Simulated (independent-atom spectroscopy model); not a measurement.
## SrH₂I₂O₇: X-ray fluorescence

Material: SrH₂I₂O₇, density 4.301 g/cm³ (from a DFT-relaxed cell). Simulated primary fluorescence of a thick homogeneous sample (Sherman equation, xraylib cascade cross sections); no secondary enhancement or detector response. Only a fixed set of main lines is modelled (Kα, Kβ; from Sc Lℓ, Lη, Lα, Lβ1-4,6,15, Lγ1-3; from Gd Mα and Mβ, which are rough), and Siegbahn partners within 80 eV are merged at their weighted mean. Lines under 1 keV or 0.3 % are left out.

Conditions: 22.163 keV photons, incidence 45°, take-off 45° from the surface.

```
energy (keV)  assignment  relative intensity  depth (μm)
       3.936     I Lα1,2                0.89         4.1
       4.221       I Lβ1                0.62         4.9
       4.292     I Lβ3,4                0.51         5.1
      14.142    Sr Kα1,2               100.0          27
      15.832    Sr Kβ1,3                19.2          32
      16.085      Sr Kβ2                 2.5          33
```

The depth is the 1/e sampling depth of each line in this geometry.

Q: How do the shares of the listed intensity compare with the atomic fractions?

A: Sr: 98.4 % of the intensity, 8.3 % of the atoms; I: 1.6 % of the intensity, 16.7 % of the atoms. Excitation, fluorescence yield and absorption in the matrix differ from line to line. No peak is listed for H, O (not excited, outside the range or under the cut).
